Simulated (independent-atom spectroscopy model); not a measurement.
Calculated for a thin film: kinematic factor at the mean atomic weight, Rutherford cross section in the laboratory frame with L'Ecuyer screening, area = atoms × cross section. Energy loss, isotope splitting and nuclear resonances are left out, resolution is ideal, and atoms about as light as the ion give no peak. Conditions: 2.3 MeV ⁴He ions, scattering angle 165°.

Problem. Which composition gives this spectrum?

```
energy (keV)  relative intensity
        2021                43.0
        2057                57.4
        2122               100.0
```

In this model the signal per atom, relative to the largest, is 0.430 for the peak at 2021, 0.574 for the peak at 2057, 1.00 for the peak at 2122.

A. Pr₃Sb₄Pt₇
B. Pr₂Sb₂Pt
C. PrSbPt
D. Pr₃Sb₄Pt₃

Solution. C. Assignments: 2021 Sb, 2057 Pr, 2122 Pt. Intensity over signal per atom gives Sb 43.0/0.430 ≈ 100, Pr 57.4/0.574 ≈ 100, Pt 100.0/1.00 ≈ 100, in the ratio 1 : 1 : 1.
